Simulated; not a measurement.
SnGe:
```yaml
crystal:
  lattice:
    - [3.82496, 0.00000, 0.00000]
    - [-1.91248, 3.31251, 0.00000]
    - [0.00000, 0.00000, 3.71085]
  atoms:
    - { symbol: Sn, position: [0.00000, 0.00000, 0.00000] }
    - { symbol: Ge, position: [0.66667, 0.33333, 0.50000] }
```

Relaxed with PBEsol. Special points in fractions of this cell's reciprocal vectors: Γ (0.000, 0.000, 0.000); M (0.500, 0.000, 0.000); K (0.333, 0.333, 0.000); A (0.000, 0.000, 0.500); L (0.500, 0.000, 0.500); H (0.333, 0.333, 0.500).

### Question
List the band energies nearest the Fermi level at these points for DFT-PBEsol with spin–orbit coupling with PAW potentials.

### Answer
In eV from the Fermi level; about four levels below and three above (degenerate sets whole), none deeper than 8.9 eV; points with the same levels are listed once.

| k | below | above |
|---|---|---|
| Γ | -1.68 -1.68 -1.42 -1.42 | 0.38 0.38 0.64 0.64 |
| M | -7.64 -7.64 -1.69 -1.69 | 0.04 0.04 1.06 1.06 |
| K | -7.90 -7.88 -4.55 -4.46 | 1.83 1.84 2.85 |
| A | – | 2.19 2.19 2.41 2.41 |
| L | -4.30 -4.30 -4.18 -4.18 | 1.04 1.04 1.72 1.72 |
| H | -1.59 -1.57 -1.50 -1.31 | 8.06 8.23 8.87 |

Space group P-6m2. A made-up cell: these elements were put on the sites of a structure type; neither database checked (COD, Materials Project) lists it. Whether it is the stable phase at ambient conditions was not checked. The cell was relaxed with PBEsol under the symmetry of its start; of distortions, only those at the zone centre were tested.

Potentials: the earlier of the program's two PAW sets. The files were generated under PBE; for other functionals the program regenerates the frozen cores, and for LDA and PBEsol the local potential too.
